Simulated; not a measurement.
A starting guess for BC$_{3}$:

```yaml
crystal:
  lattice:
    - [2.58076, -4.47000, 0.00000]
    - [2.58076, 4.47000, 0.00000]
    - [0.00000, 0.00000, 6.80000]
  atoms:
    - { symbol: B, position: [0.91667, 0.08333, 0.75000] }
    - { symbol: C, position: [0.75000, 0.25000, 0.75000] }
    - { symbol: B, position: [0.75000, 0.25000, 0.25000] }
    - { symbol: C, position: [0.08333, 0.41667, 0.25000] }
    - { symbol: C, position: [0.41667, 0.08333, 0.75000] }
    - { symbol: C, position: [0.25000, 0.25000, 0.75000] }
    - { symbol: C, position: [0.25000, 0.25000, 0.25000] }
    - { symbol: C, position: [0.58333, 0.41667, 0.25000] }
    - { symbol: C, position: [0.41667, 0.58333, 0.75000] }
    - { symbol: B, position: [0.25000, 0.75000, 0.75000] }
    - { symbol: C, position: [0.25000, 0.75000, 0.25000] }
    - { symbol: C, position: [0.58333, 0.91667, 0.25000] }
    - { symbol: C, position: [0.91667, 0.58333, 0.75000] }
    - { symbol: C, position: [0.75000, 0.75000, 0.75000] }
    - { symbol: C, position: [0.75000, 0.75000, 0.25000] }
    - { symbol: B, position: [0.08333, 0.91667, 0.25000] }
```

**Question.** What pressure and largest force component does DFT-r²SCAN+D4 with PAW potentials find here?

**Answer.** -4.1 GPa and 4.44 eV/Å.

**Question.** Cell and atoms are relaxed under the start's symmetry. What changes?

**Answer.** The volume shrinks by 2.1 % and the energy changes by -126 meV/atom; space group Cmcm. Structure at the end of this first relaxation, on a coarse k-mesh:
```yaml
crystal:
  lattice:
    - [2.57256, -4.45811, 0.00000]
    - [2.57256, 4.45811, 0.00000]
    - [0.00000, 0.00000, 6.69703]
  atoms:
    - { symbol: B, position: [0.92593, 0.07407, 0.75000] }
    - { symbol: C, position: [0.75120, 0.24880, 0.75000] }
    - { symbol: B, position: [0.74059, 0.25941, 0.25000] }
    - { symbol: C, position: [0.09037, 0.43401, 0.25000] }
    - { symbol: C, position: [0.43401, 0.09037, 0.75000] }
    - { symbol: C, position: [0.27554, 0.24886, 0.75000] }
    - { symbol: C, position: [0.24886, 0.27554, 0.25000] }
    - { symbol: C, position: [0.56602, 0.43398, 0.25000] }
    - { symbol: C, position: [0.43398, 0.56602, 0.75000] }
    - { symbol: B, position: [0.25941, 0.74059, 0.75000] }
    - { symbol: C, position: [0.24880, 0.75120, 0.25000] }
    - { symbol: C, position: [0.56599, 0.90963, 0.25000] }
    - { symbol: C, position: [0.90963, 0.56599, 0.75000] }
    - { symbol: C, position: [0.75114, 0.72446, 0.75000] }
    - { symbol: C, position: [0.72446, 0.75114, 0.25000] }
    - { symbol: B, position: [0.07407, 0.92593, 0.25000] }
```

The start of the workflow was typed in or built on a structure type; neither database checked (COD, Materials Project) lists it. Whether it is the stable phase at ambient conditions was not checked. The r²SCAN+D4 relaxation kept the symmetry of its start; its stability against distortions is not shown here. Its formation energy is positive at this level, so the cell may be metastable or incomplete.

Potentials: the earlier of the program's two PAW sets. The files were generated under PBE; for other functionals the program regenerates the frozen cores, and for LDA and PBEsol the local potential too.
